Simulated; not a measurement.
LaAlO$_{3}$ (cubic perovskite, Pm-3m) at seven volumes, HSE06 in a plane-wave PAW code, scaled uniformly. One row is withheld.

| V (Å³/atom) | P (GPa) | gap on the k-mesh (eV) |
|---|---|---|
| 9.799 | 24.49 | 5.08 |
| 10.122 | 15.02 | 5.01 |
| 10.445 | ? | ? |
| 10.768 | 0.03 | 4.88 |
| 11.091 | -5.89 | 4.81 |
| 11.414 | -10.95 | 4.75 |
| 11.737 | -15.27 | 4.69 |

### Question
Fit the shown pressures and predict the withheld one.

### Answer
P = (3/2)B₀(x^(7/2) − x^(5/2))[1 + (3/4)(B′ − 4)(x − 1)] with x = (V₀/V)^(2/3). Least squares on the six rows gives V₀ = 10.769 Å³/atom, B₀ = 213 GPa, B′ = 4.20. At V = 10.445, x = 1.0206 and P = 6.94 GPa. The run itself gave 6.93 GPa.

### Question
Do the same for the gap.

### Answer
A parabola in y = ln(V/V₀) gives E_g = 4.88 + (-2.2)y + (0)y² eV; at y = -0.0305 that is 4.94 eV. The run gave 4.94 eV.

This is a known high-temperature phase of the composition, computed here at zero temperature. The HSE06 relaxation kept the symmetry of its start; whether a distortion lowers the energy is not shown. Spin–orbit coupling is left out wherever it is not named.

Potentials: the later of the program's two PAW sets.
